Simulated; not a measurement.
LaSe (rock salt)

```yaml
crystal:
  lattice:
    - [0.00000, 3.05326, 3.05326]
    - [3.05326, 0.00000, 3.05326]
    - [3.05326, 3.05326, 0.00000]
  atoms:
    - { symbol: La, position: [0.00000, 0.00000, 0.00000] }
    - { symbol: Se, position: [0.50000, 0.50000, 0.50000] }
```

The slice is a {100} plane (indices of the conventional cell) through the point (0.000, 0.000, 0.000) (fractional), spanned by u = [100] and v = [0 1 -1] in vectors of this cell: u (4.32 Å) and v (4.32 Å, at 90° to u). It covers one period; positions are fractions (u, v).

Computed with PBE (plane waves to 420 eV, PAW, scalar-relativistic). k mesh 13×13×13. Inside the PAW spheres the values are not all-electron values, and peaks at nuclei hang on which shells count as valence. LaSe is run without spin polarisation. LaSe was relaxed with its symmetry unable to fall.

Three fields on this plane, each scaled to ten steps between its own extremes (0 low, 9 high; the total valence density on a logarithmic scale, the potential cut 8 eV below its top; x marks points blanked near nuclei; v = 0 in the bottom row):

Map A
```
|xxxxxxxx96421000000012469xxxxxxx|
|xxxxxxxx86421100000112468xxxxxxx|
|xxxxxxx9854221111111224589xxxxxx|
|xxxxxxx9754322222222234579xxxxxx|
|xxxxxx986443333333333344689xxxxx|
|xxxxx98654444445554444445689xxxx|
|xxx998655445566666665544556899xx|
|99887655555667788877665555567889|
|66665444556788xxxxx8876554445666|
|444444445678xxxxxxxxx87654444444|
|22223345678xxxxxxxxxxx8765433222|
|1112234568xxxxxxxxxxxxx865432211|
|0011234678xxxxxxxxxxxxx876432110|
|000123467xxxxxxxxxxxxxxx76432100|
|000123568xxxxxxxxxxxxxxx86532100|
|000123568xxxxxxxxxxxxxxx86532100|
|000123568xxxxxxxxxxxxxxx86532100|
|000123467xxxxxxxxxxxxxxx76432100|
|0011234678xxxxxxxxxxxxx876432110|
|1112234568xxxxxxxxxxxxx865432211|
|22223345678xxxxxxxxxxx8765433222|
|444444445678xxxxxxxxx87654444444|
|66665444556788xxxxx8876554445666|
|99887655555667788877665555567889|
|xxx998655445566666665544556899xx|
|xxxxx98654444445554444445689xxxx|
|xxxxxx986443333333333344689xxxxx|
|xxxxxxx9754322222222234579xxxxxx|
|xxxxxxx9854221111111224589xxxxxx|
|xxxxxxxx86421100000112468xxxxxxx|
|xxxxxxxx96421000000012469xxxxxxx|
|xxxxxxxx96421000000012469xxxxxxx|
```

Map B
```
|xxxxxxxx00257899999875200xxxxxxx|
|xxxxxxxx00257899999875200xxxxxxx|
|xxxxxxx0003578999998753000xxxxxx|
|xxxxxxx0014678999998764100xxxxxx|
|xxxxxx000256789999987652000xxxxx|
|xxxxx00014577888888877541000xxxx|
|xxx000013566766666667665310000xx|
|00000013556554322234556553100000|
|00001245555410xxxxx0145555421000|
|122345566530xxxxxxxxx03566554322|
|45556676540xxxxxxxxxxx0456766555|
|6777777651xxxxxxxxxxxxx156777777|
|8888888640xxxxxxxxxxxxx046888888|
|999999863xxxxxxxxxxxxxxx36899999|
|999999862xxxxxxxxxxxxxxx26899999|
|999999862xxxxxxxxxxxxxxx26899999|
|999999862xxxxxxxxxxxxxxx26899999|
|999999863xxxxxxxxxxxxxxx36899999|
|8888888640xxxxxxxxxxxxx046888888|
|6777777651xxxxxxxxxxxxx156777777|
|45556676540xxxxxxxxxxx0456766555|
|122345566530xxxxxxxxx03566554322|
|00001245555410xxxxx0145555421000|
|00000013556554322234556553100000|
|xxx000013566766666667665310000xx|
|xxxxx00014577888888877541000xxxx|
|xxxxxx000256789999987652000xxxxx|
|xxxxxxx0014678999998764100xxxxxx|
|xxxxxxx0003578999998753000xxxxxx|
|xxxxxxxx00257899999875200xxxxxxx|
|xxxxxxxx00257899999875200xxxxxxx|
|xxxxxxxx00146899999864100xxxxxxx|
```

Map C
```
|xxxxxxxx85200000000000258xxxxxxx|
|xxxxxxxx84100001110000148xxxxxxx|
|xxxxxxx9631000122210001369xxxxxx|
|xxxxxxx8420012344432100248xxxxxx|
|xxxxxx852101245666542101258xxxxx|
|xxxxx86311124678887642111368xxxx|
|xxx985311125789999987521113589xx|
|98864211135789999999875311124688|
|55432111357899xxxxx9987531112345|
|221100125799xxxxxxxxx99752100112|
|00000125789xxxxxxxxxxx9875210000|
|0000124789xxxxxxxxxxxxx987421000|
|0000246899xxxxxxxxxxxxx998642000|
|000135799xxxxxxxxxxxxxxx99753100|
|001246899xxxxxxxxxxxxxxx99864210|
|001246899xxxxxxxxxxxxxxx99864210|
|001246899xxxxxxxxxxxxxxx99864210|
|000135799xxxxxxxxxxxxxxx99753100|
|0000246899xxxxxxxxxxxxx998642000|
|0000124789xxxxxxxxxxxxx987421000|
|00000125789xxxxxxxxxxx9875210000|
|221100125799xxxxxxxxx99752100112|
|55432111357899xxxxx9987531112345|
|98864211135789999999875311124688|
|xxx985311125789999987521113589xx|
|xxxxx86311124678887642111368xxxx|
|xxxxxx852101245666542101258xxxxx|
|xxxxxxx8420012344432100248xxxxxx|
|xxxxxxx9631000122210001369xxxxxx|
|xxxxxxxx84100001110000148xxxxxxx|
|xxxxxxxx85200000000000258xxxxxxx|
|xxxxxxxx95200000000000259xxxxxxx|
```

Assign the maps to these fields: electron localisation function (ELF); valence electron density; electrostatic potential energy of an electron, from the cell's mean.

A is the valence electron density; B is the electrostatic potential energy of an electron, from the cell's mean; C is the electron localisation function (ELF).
